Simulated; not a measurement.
A run. Input:

Input:
```yaml
crystal:
  lattice:
    - [2.4423844828, 0.0, 0.0]
    - [0.0, 2.4423844828, 0.0]
    - [0.0, 0.0, 2.4423844828]
  atoms:
    - { symbol: P, position: [0.0, 0.0, 0.0] }
kpoints:
  mp_grid: { grid: [17, 17, 17] }
basis: { xc_grid: 2 }
hamiltonian:
  xc: pbe
  pseudopotentials: { kind: paw }
scf:
  occupations: { method: gaussian, width: 0.05 }
checkpoint: { read: metal.run }
output: { bader: true, populations: true }
```

Output (shortened):

```
Pseudopotential: P, paw, valence charge 5
Functional definition: PBE
Crystal: 1 atoms, lattice volume = 14.569 Å³
Basis set: ecut = 420 eV, 257 PW (Γ), exchange–correlation on 36×36×36 points (8 copies of the dense FFT grid, shifted against one another)
Bands: 11, of which v1, the nominal top of the filled ones, is band 3 counted from 1 (2 counted from 0)
Symmetry: 48 space group operations
Space group: Pm-3m (ITA 221), of the structure as read, at distance tolerance 2.4e-5 Å
k-points: 165 of 4913
Stability of the state it starts from, as read at its close in the unpolarized treatment …
iter 1 solved again at ethr=1.13e-7 eV; its pass at ethr=3.10e-3 eV (dr2=5.66e-6 eV) is discarded
SCF iter   1: F=—  HF=-755.586932 eV  |F-HF|=—  |Δ(HF+E_count)|=         —  Δρ=6.96e-7  dr2=7.98e-11  ethr=1.13e-7  ⟨swp⟩=3.2  Hψ=18859  notcnv=0
preconditioner: auto → none
SCF iter   2: F=-755.586932 eV  HF=-755.586932 eV  |F-HF|=6.71e-12  |Δ(HF+E_count)|=   3.66e-9  Δρ=3.38e-7  dr2=1.44e-11  ethr=1.60e-12  ⟨swp⟩=5.7  Hψ=7612  notcnv=0
SCF 1 converged in 2 iterations: F = -755.586932 eV  dr2 = 1.44e-11
SCF converged after 2 iterations
Free energy (F): -755.586932 eV
Harris-Foulkes:  -755.586932 eV  (|F-HF|=6.71e-12)
Internal energy: -755.586480 eV  (E = F + TS)
E sigma→0 (E₀):  -755.586706 eV
Entropy (-TS):   -0.000452 eV (-0.452 meV/atom)
Fermi energy:    10.939679 eV
--- Per-component energies (eV) ---
  E_band       = 21.370443
  E_kinetic    = 71.462551
  E_local      = -25.539151  (includes V_loc(G=0)·N_el)
  E_nonlocal   = 33.234236
  E_hartree    = 5.675735
  E_xc         = -62.128516
  E_vxc        = -61.720800  (∫ρ·V_xc dr)
  E_paw        = -569.192002  (= ΣΔE_a)
  E_vpaw       = -7.417879  (= ΣTr[D̂ρ^β])
  E_aug_tail   = 0.000003  (compensation charges beyond the density's cutoff)
  E_ewald      = -209.099336
  E_smearing   = -0.000452  (= −TS)
  E_closure    = 0.000000  (closes the sum)
  Σ components = -755.586932   (vs F -755.586932, Δ=0.00e0)
  [band-id]    e_kinetic+e_local+e_nonlocal+2·e_hartree+e_vxc+e_vpaw+e_augmentation_tail = 21.370429   (vs E_band 21.370443, Δ=-1.40e-5)
--- Band table (eV; the first three rows and the last of 165) ---
  k-point 0: bands = ["-5.4841", "16.0256", "16.0256", "16.0256", "17.7366", "17.7366", "25.2803", "34.5464", "34.5464", "34.5464", "43.2929"]
  k-point 1: bands = ["-5.4052", "14.5425", "16.0876", "16.0876", "17.7986", "19.1168", "25.5512", "34.0313", "34.0313", "34.5846", "42.3500"]
  k-point 2: bands = ["-5.1694", "12.4550", "16.2720", "16.2720", "17.9815", "20.8403", "26.4034", "32.7811", "32.7811", "34.6950", "40.1930"]
  k-point 164: bands = ["7.8533", "8.8152", "8.8152", "10.1398", "15.7377", "15.7863", "15.7863", "22.3138", "40.7302", "40.7302", "50.1671"]
--- Löwdin populations: 1 site ---
  site symbol       q [e]
     0      P      4.9177
  spilling = 0.016456 (of n_electrons = 5.000000)
--- Bader charges: 1 site ---
  site symbol  charge [e]  shift [e]
     0      P      0.0000     0.0000
  shift: an alarm, by how much a part of what the PAW files miss would move the charge. Where it is large, compare
  with a run on PAW files of another source; a small one proves nothing
  estimated error of the sums over rays = 6.4e-7 e
```

Cost: very roughly 5 core-seconds on shared cores.

This is a known high-pressure phase of the composition, computed here at zero pressure and temperature. The PBE relaxation kept the symmetry of its start; its stability against distortions is not shown here.

Potentials: the later of the program's two PAW sets.

The program is a plane-wave DFT code.
